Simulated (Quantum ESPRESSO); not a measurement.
**Kohn-Sham bands of Si2Mo (P6₂22)**

```
CELL_PARAMETERS angstrom
      4.58547     0.00000     0.00000
     -2.29274     3.97113     0.00000
      0.00000     0.00000     6.57976
ATOMIC_POSITIONS crystal
  Si 0.16387 0.83613 0.83333
  Si 0.32774 0.16387 0.16667
  Si 0.16387 0.32774 0.50000
  Si 0.83613 0.16387 0.83333
  Si 0.67226 0.83613 0.16667
  Si 0.83613 0.67226 0.50000
  Mo 0.50000 0.00000 0.50000
  Mo 0.50000 0.50000 0.83333
  Mo 0.00000 0.50000 0.16667
```

Materials Project entry mp-8938; symmetrised, unrelaxed at this level. Not found in the COD (Crystallography Open Database) copy used, which has the formula in other groups; not checked further. Method: PBE plane waves in Quantum ESPRESSO 7.5 (PseudoDojo norm-conserving files, 64 Ry, no spin polarisation, no spin-orbit coupling), Bloch states on a 4×4×4 mesh through Γ, Wannier90 4.0.1. Density: 12×12×6 mesh, Gaussian smearing 0.01 Ry. The gap is small at this level and was sampled on the meshes and a path alone.

Energies are relative to the valence-band maximum; weights are on the orthonormalised atomic waves of the pseudopotential files, averaged over the group. 66 electrons a cell are treated as valence.

| bands | from (eV) | to (eV) | filling | weight on atomic waves |
|---|---|---|---|---|
| 1–3 | -61.17 | -61.13 | filled | … |
| 4–12 | -35.46 | -35.19 | filled | … |
| 13–33 | -14.07 | 0.00 | filled | … |

Problem. Which atomic shells make up each group?

Solution. 
- 1–3, weight on atomic waves: Mo 4s 93 %, Si 3p 5 %
- 4–12, weight on atomic waves: Mo 4p 98 %
- 13–33, weight on atomic waves: Mo 4d 41 %, Si 3p 37 %, Si 3s 16 %

The Kohn-Sham gap over both meshes and the path is 0.05 eV.
